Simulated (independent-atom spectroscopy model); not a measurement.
Calculated for a thin film: kinematic factor at the mean atomic weight, Rutherford cross section in the laboratory frame with L'Ecuyer screening, area = atoms × cross section. Energy loss, isotope splitting and nuclear resonances are left out, resolution is ideal, and atoms about as light as the ion give no peak. Conditions: 2 MeV ⁴He ions, scattering angle 120°.

Question: Every element of the compound shows at least one peak. Which elements are present, and in what ratio?

```
energy (keV)  relative intensity
        1607               100.0
        1695                98.4
```

In this model the signal per atom, relative to the largest, is 0.610 for the peak at 1607, 1.00 for the peak at 1695.

Answer: Mn₅Ge₃. Assignments: 1607 Mn, 1695 Ge. Intensity over signal per atom gives Mn 100.0/0.610 ≈ 160, Ge 98.4/1.00 ≈ 98, in the ratio 5 : 3.
